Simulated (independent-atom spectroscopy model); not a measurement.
# Angle-resolved photoemission from 6 nm Cr on Al₂O₃

Calculated: angle-resolved photoelectron peak ratio of a uniform film on a substrate, with effective attenuation lengths from TPP-2M inelastic mean free paths (nominal band gaps) corrected for elastic scattering by the single-scattering albedo, Dirac-Hartree-Slater cross sections, magic-angle geometry in the dipole approximation. Angles are from the surface normal. Film Cr (6.71 g/cm³) on Al₂O₃ (3.95 g/cm³), photon energy 1486.7 eV, peaks Cr 2p3/2 (film) and O 1s (substrate).

Attenuation lengths: 1.31 nm for the film peak in the film, 1.36 nm for the substrate peak in the film and 2.06 nm in the substrate.

The ratio is R = R∞·[1 − exp(−d/(L_f cos θ))]/exp(−d/(L_s cos θ)), with L_f and L_s the first two lengths and R∞ = 1.845 the ratio of the bulk signals, which holds the third.

```tsv
emission angle (°)	film/substrate ratio
0	150
10	161
20	199
30	298
```
